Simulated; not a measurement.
Question: Nd (dhcp (α-La type), space group No. 194) is relaxed with LDA (plane waves, PAW). What lattice parameters of the conventional cell result?

Answer: a = 3.247 Å, c = 10.419 Å.

Space group P6_3/mmc (dhcp (α-La type)). The LDA relaxation kept the symmetry of its start. Magnetic state: ferromagnetic, the only order run, not a proven ground state. The volume lies over 15 % below that of the usual cell of this phase: another minimum, or an error of the functional. The 4f shell is in the valence, and the state reached may lie above the lowest one. No Hubbard U is applied. Axis ratios of metals converge slowly with the k-mesh, so a and c are less sure than the volume. Spin–orbit coupling is left out wherever it is not named.

Potentials: the later of the program's two PAW sets.
